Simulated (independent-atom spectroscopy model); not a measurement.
Calculated for a thin film: kinematic factor at the mean atomic weight, Rutherford cross section in the laboratory frame with L'Ecuyer screening, area = atoms × cross section. Energy loss, isotope splitting and nuclear resonances are left out, resolution is ideal, and atoms about as light as the ion give no peak. Conditions: 1.5 MeV ⁴He ions, scattering angle 165°.

Question: Every element of the compound shows at least one peak. Which elements are present, and in what ratio?

```
energy (keV)  relative intensity
         780                 4.3
        1262               100.0
```

In this model the signal per atom, relative to the largest, is 0.0863 for the peak at 780, 1.00 for the peak at 1262.

Answer: MgZr₂. Assignments: 780 Mg, 1262 Zr. Intensity over signal per atom gives Mg 4.3/0.0863 ≈ 50, Zr 100.0/1.00 ≈ 100, in the ratio 1 : 2.
